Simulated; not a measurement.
# A decomposition energy, worked out: SrP10

Level of theory: DFT PBE, scalar-relativistic, plane waves, PAW. Settings: cutoff 420 eV, Γ-centred meshes spaced at most about 0.3 Å⁻¹, and about 0.25 Å⁻¹ or finer for metals (2π included), Gaussian smearing. No spin polarisation.

The zero of energy is the elements' standard structures at the same level; no fitted shifts are applied. The references include black phosphorus.

All energies are static (0 K, no zero-point motion). The reference form of P is held partly by dispersion forces, which this level lacks.

A trial structure of SrP10 (reached from: 4-connected net of one element, guests in its cages; relaxed: space group Fm-3m (No. 225), a = 10.078 Å) has a formation energy of 0.334 eV/atom. It holds P–P bonds in all directions (shortest 2.34 Å). At its composition the lowest mixture among the elements and 6 reference phases computed alike (others may be missing) consists of these:

```tsv
phase	source	ΔE_f (eV/atom)
P (solid)	element	-0.001
Sr3P14 (P2_1/c)	Materials Project	-0.500
```

The lowest database cell of P (-0.001) lies slightly below the reference, hence the non-zero entry.

Task: Write the balanced decomposition and find its energy per atom, per formula unit and per mole of formula units.

Result: Balancing Sr and P gives 3 SrP10 → 16 P + Sr3P14. The left side holds 33 atoms, and the products take 16/33 (P) and 17/33 (Sr3P14) of them. The mixture therefore lies at 16/33 × (-0.001) + 17/33 × (-0.500) = -0.258 eV/atom. The reaction energy is -0.258 − (0.334) = -0.592 eV/atom. Times 11 atoms that is -6.512 eV per SrP10, and times 96.485 it is -628 kJ per mole of SrP10. Decomposition is downhill, so the trial structure is unstable against this mixture.
